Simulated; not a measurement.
Li$_{2}$S:
```
CELL_PARAMETERS angstrom
      0.00000     2.85282     2.85282
      2.85282     0.00000     2.85282
      2.85282     2.85282     0.00000
ATOMIC_POSITIONS crystal
  Li 0.25000 0.25000 0.25000
  Li 0.75000 0.75000 0.75000
  S  0.00000 0.00000 0.00000
```

Cartesian axes are those of the cell as given.

### Question
Give the high-frequency dielectric tensor and the Born effective charge tensors of the independent atoms from DFPT, plane-wave PAW PBE.

### Answer

ε∞:
```
3.87  0.00  0.00
0.00  3.87  0.00
0.00  0.00  3.87
```
Z* of atom 1 (Li), rows: field, columns: displacement, in e:
```
0.95  0.00  0.00
0.00  0.95  0.00
0.00  0.00  0.95
```
Z* of atom 3 (S), rows: field, columns: displacement, in e:
```
-1.90   0.00   0.00
 0.00  -1.90   0.00
 0.00   0.00  -1.90
```

Static charges for comparison (Bader): Li1 +0.86, S3 -1.72 e. Born charges measure polarisation by displacement and can exceed these by far.

Space group Fm-3m (anti-fluorite). The cell was relaxed with PBE under the symmetry of its start.

Potentials: the later of the program's two PAW sets.
